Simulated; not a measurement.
SnS (space group Pnma)

```
SnS
1.0
   21.96359     0.00000     0.00000
    0.00000     3.95429     0.00000
    0.00000     0.00000     4.18376
Sn S
8 8
Cartesian
  1.29464   2.96572   3.72949
 12.27643   2.96572   3.72949
  9.68716   0.98857   0.45427
 20.66895   0.98857   0.45427
  4.19626   0.98857   1.63761
 15.17805   0.98857   1.63761
  6.78554   2.96572   2.54615
 17.76733   2.96572   2.54615
  9.37688   2.96572   2.19902
 20.35868   2.96572   2.19902
  1.60491   0.98857   1.98474
 12.58671   0.98857   1.98474
  7.09581   0.98857   0.10714
 18.07760   0.98857   0.10714
  3.88599   2.96572   4.07662
 14.86778   2.96572   4.07662
```

The atoms are displaced by Q × the pattern below (from a DFPT mode at X = (0.5, 0.0, 0.0), largest move 1; Q in Å), at fixed cell. It is one choice among 2 degenerate patterns. (q is in reciprocal vectors of the primitive cell; the cell shown is doubled to hold the pattern.)

| atom | x | y | z |
|---|---|---|---|
| Sn1 | 0.000 | -0.042 | 0.000 |
| Sn2 | 0.000 | 0.042 | 0.000 |
| Sn3 | 0.000 | 0.098 | 0.000 |
| Sn4 | 0.000 | -0.098 | 0.000 |
| Sn5 | 0.000 | 0.089 | 0.000 |
| Sn6 | 0.000 | -0.089 | 0.000 |
| Sn7 | 0.000 | -0.126 | 0.000 |
| Sn8 | 0.000 | 0.126 | 0.000 |
| S9 | 0.000 | -0.832 | 0.000 |
| S10 | 0.000 | 0.832 | 0.000 |
| S11 | 0.000 | 0.389 | 0.000 |
| S12 | 0.000 | -0.389 | 0.000 |
| S13 | 0.000 | 1.000 | 0.000 |
| S14 | 0.000 | -1.000 | 0.000 |
| S15 | 0.000 | -0.678 | 0.000 |
| S16 | 0.000 | 0.678 | 0.000 |

Computed with LDA (plane waves to 420 eV, PAW, scalar-relativistic). k mesh 2×8×8 (Γ-centred), Fermi-Dirac smearing 0.05 eV. E stands for the smeared free energy. SnS was relaxed with its symmetry unable to fall. ΔE is measured from the undisplaced structure.

| Q (Å) | ΔE (meV/cell) |
|---|---|
| -0.180 | 377 |
| -0.150 | 262 |
| -0.120 | 168 |
| -0.090 | 95 |
| -0.060 | withheld |
| -0.030 | 11 |
| 0.000 | 0 |
| 0.030 | 11 |
| 0.060 | withheld |
| 0.090 | 95 |
| 0.120 | 168 |
| 0.150 | 262 |
| 0.180 | 377 |

Problem. Fit an even polynomial form (powers 2, 4) to the given rows and predict ΔE at Q = 0.060.

Solution. Least squares on the 11 given rows: ΔE = (11710)·Q² + (-2283)·Q⁴, in meV/cell with Q in Å; root-mean-square residual 0.3 meV/cell. At 0.060 the fit gives 42 meV/cell; the calculation gives 42 meV/cell, the same to the digits shown. The quadratic term alone would give 42 meV/cell.

(A displaced cell: forces are minus the slopes of the energy, force constants its curvatures, and phonons follow from these.)
